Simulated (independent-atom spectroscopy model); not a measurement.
Calculated: angle-resolved photoelectron peak ratio of a uniform film on a substrate, with effective attenuation lengths from TPP-2M inelastic mean free paths (nominal band gaps) corrected for elastic scattering by the single-scattering albedo, Dirac-Hartree-Slater cross sections, magic-angle geometry in the dipole approximation. Angles are from the surface normal. Film CdTe (5.69 g/cm³) on GaAs (5.32 g/cm³), photon energy 1486.7 eV, peaks Te 3d5/2 (film) and Ga 2p3/2 (substrate).

Attenuation lengths: 1.55 nm for the film peak in the film, 0.791 nm for the substrate peak in the film and 0.826 nm in the substrate.

Q: The model is R = R∞·[1 − exp(−d/(L_f cos θ))]/exp(−d/(L_s cos θ)), with L_f and L_s the lengths of the film and substrate peaks in the film, and R∞ = 1.004 the ratio of the two bulk signals. How thick is the film?

| emission angle (°) | film/substrate ratio |
| --- | --- |
| 0 | 57.4 |
| 10 | 61.5 |
| 20 | 76.3 |
| 30 | 114 |
| 40 | 218 |

A: d = 3.3 nm. At normal emission 1 − exp(−d/L_f) = 0.882 and exp(−d/L_s) = 0.0154, which gives R ≈ 57.4.
